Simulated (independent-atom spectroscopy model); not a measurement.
Model calculation of the angle-resolved photoelectron peak ratio of a uniform film on a substrate, with effective attenuation lengths from TPP-2M inelastic mean free paths (nominal band gaps) corrected for elastic scattering by the single-scattering albedo, Dirac-Hartree-Slater cross sections, magic-angle geometry in the dipole approximation. Angles are from the surface normal. Film In₂O₃ (7.14 g/cm³) on GaN (6.15 g/cm³), photon energy 1253.6 eV, peaks In 3d5/2 (film) and Ga 3p3/2 (substrate).

Attenuation lengths: 1.24 nm for the film peak in the film, 1.66 nm for the substrate peak in the film and 1.76 nm in the substrate.

Question: The model is R = R∞·[1 − exp(−d/(L_f cos θ))]/exp(−d/(L_s cos θ)), with L_f and L_s the lengths of the film and substrate peaks in the film, and R∞ = 3.324 the ratio of the two bulk signals. How thick is the film?

| emission angle (°) | film/substrate ratio |
| --- | --- |
| 0 | 66.9 |
| 10 | 70.2 |
| 20 | 81.6 |
| 30 | 108 |
| 40 | 170 |
| 45 | 237 |

Answer: d = 5.0 nm. At normal emission 1 − exp(−d/L_f) = 0.982 and exp(−d/L_s) = 0.0488, which gives R ≈ 66.9.
